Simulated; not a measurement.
PbO built on the CsCl prototype, relaxed with r2SCAN, was run in a plane-wave code under altered settings. All numbers are computed, without spin polarisation but where a row says otherwise.

```xyz
2
Lattice="3.1794 0.0000 0.0000 0.0000 3.1794 0.0000 0.0000 0.0000 3.1794" Properties=species:S:1:pos:R:3 pbc="T T T"
Pb    0.0000    0.0000    0.0000
O     1.5897    1.5897    1.5897
```

The base run's other keys:
```yaml
kpoints:
  mp_grid: { grid: [4, 4, 4] }
hamiltonian:
  xc: hse06
scf:
  occupations: { method: fixed }
  n_extra_bands: 4
```

It takes 14 iterations with 619 plane waves at 420 eV and 10 k points, and leaves a mean stress of -1.22 GPa. The gap over this mesh is 0.379 eV.

Outcomes, with energy and stress as changes against the base:
```csv
setting,outcome,ΔF (meV/atom),Δ mean stress (GPa),gap on the mesh (eV),iterations
hamiltonian.xc: wpbeh,converged,–,+0.9,0.384,14
"PBE hybrid, exx coeff 0.5, unscreened","converged, warned",–,-2.7,1.759,30
"PBE hybrid, exx coeff 0.3, omega 0.3 1/Å",converged,–,-0.5,0.320,14
"PBE hybrid, exx coeff 1.5, omega 0.3 1/Å",refused,–,–,–,–
basis.ecutwfc: 300,"converged, warned",+215,-0.7,0.419,15
scf.convergence.dr2_threshold: 0.0001,"converged, warned",0.0,0.0,0.379,14
```
A dash marks a value that wasn't obtained or can't be compared. Stress is positive in compression.

- hamiltonian.xc: wpbeh. The mean stress moves by +0.9 GPa and the gap on the mesh by +0.005 eV (to 0.384). It's another functional on the same cell, so totals aren't comparable.
- PBE hybrid, exx coeff 0.5, unscreened. That is 50 % exact exchange, at all ranges, against HSE06's 25 % screened at 0.208 1/Å. The mean stress moves by -2.7 GPa and the gap on the mesh by +1.380 eV (to 1.759). Totals of different functionals aren't comparable. Warned: doubtful frontier gap.
- PBE hybrid, exx coeff 0.3, omega 0.3 1/Å. That is 30 % exact exchange, screened with ω = 0.3 1/Å, against HSE06's 25 % screened at 0.208 1/Å. The mean stress moves by -0.5 GPa and the gap on the mesh by -0.059 eV (to 0.320). Totals of different functionals aren't comparable.
- PBE hybrid, exx coeff 1.5, omega 0.3 1/Å. The program doesn't start. Error: invalid value for `hamiltonian.xc.exx.coeff`: must be finite and in (0, 1]; got 1.5
- basis.ecutwfc: 300. 389 plane waves in place of 619. The free energy moves by +215 meV an atom, the mean stress by -0.7 GPa and the gap on the mesh by +0.040 eV (to 0.419). The basis is too small: these are errors of the cutoff. Warned: cutoff below recommended.
- scf.convergence.dr2_threshold: 0.0001. It converges in 14 iterations, as the base does. Even so loose a threshold leaves the results unchanged here, which can't be counted on. Warned: force scf threshold loose.

Within 1 meV an atom, 0.1 GPa and 0.005 eV of the base stay: scf.convergence.dr2_threshold: 0.0001.

Spin-orbit coupling is left out; in compounds of Pb, Bi, Tl or Hg it can lower a gap by up to about 1 eV, split its edges or invert the bands.

The meshes of the hybrids are coarse, so their gaps aren't converged to the digits shown.

Run times: 6 of the runs behind this (inputs of 2 atoms) took 8.4 to 21 s of wall time each (median 12 s), on 4 threads (processor not recorded). Of these: HSE06 single point, 13 s. Launch command: `dft run input.yaml --threads 4 --pin off --max-ram 3686MiB --backend cpu --events-out ev --progress --plain --runs-dir out`. The program was a development build.
